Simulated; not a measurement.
Relaxed candidate structures of CsPbCl₃:

A. P4/mmm (No. 123), tP5; a = 6.769 Å, b = 6.769 Å, c = 5.120 Å, α = 90.00°, β = 90.00°, γ = 90.00°; Cs 1a (0.000, 0.000, 0.000); Cl 1d (0.500, 0.500, 0.500); Pb 1c (0.500, 0.500, 0.000); Cl 2e (0.000, 0.500, 0.500)

B. P6₃/mmc (No. 194), hP10; a = b = 7.759 Å, c = 7.354 Å, α = β = 90.00°, γ = 120.00°; Cs 2d (0.667, 0.333, 0.250); Pb 2a (0.000, 0.000, 0.000); Cl 6h (0.168, 0.335, 0.250)

C. R-3c, hexagonal axes (No. 167), hR10; a = b = 8.126 Å, c = 19.407 Å, α = β = 90.00°, γ = 120.00°; Cl 18e (0.562, 0.562, 0.250); Cs 6a (0.000, 0.000, 0.250); Pb 6b (0.000, 0.000, 0.000)

D. Pm-3m (No. 221), cP5, cubic perovskite type; a = b = c = 6.1534 Å, α = β = γ = 90.00°; Pb 1a (0.000, 0.000, 0.000); Cs 1b (0.500, 0.500, 0.500); Cl 3c (0.000, 0.500, 0.500)

E. Aem2 (No. 39), oS20; a = 8.695 Å, b = 7.703 Å, c = 10.843 Å, α = 90.00°, β = 90.00°, γ = 90.00°; Cl 4c (0.247, 0.250, 0.400); Cl 4c (0.238, 0.250, 0.821); Cl 4c (0.450, 0.250, 0.124); Cs 4c (0.069, 0.250, 0.108); Pb 4b (0.500, 0.500, 0.320)

### Question
Rank these by energy per atom (lowest first), as PBE (plane waves to 420 eV, PAW, scalar-relativistic) gives it.

### Answer
C (reference, the lowest of the structures calculated here), B (+47 meV/atom), E (+132 meV/atom), A (+767 meV/atom), D (+1.038 eV/atom)

 1 generated cell of layers, chains or molecules, poorly bound without dispersion, is left out. Each run could gain symmetry but not lose that of its start, so entries can be saddle points. D is a hypothetical perovskite with Cs and Pb swapped (Pb on the 12-fold site, Cs in the Cl octahedra), not the known cubic phase of CsPbCl₃; the others are also generated cells (A from a perovskite with Pb and one Cl swapped, B placed on the 2H-BaNiO₃ type, C and E drawn at random) that were not matched to a known phase here. Static energies at zero pressure. The runs use different k-meshes, so differences are rounded accordingly. No spin polarisation in the result. Spin-orbit coupling is missing; with elements this heavy it can move band edges by tenths of an eV or more. Gaps of cells over 8 atoms come from the SCF mesh and high-symmetry points alone.
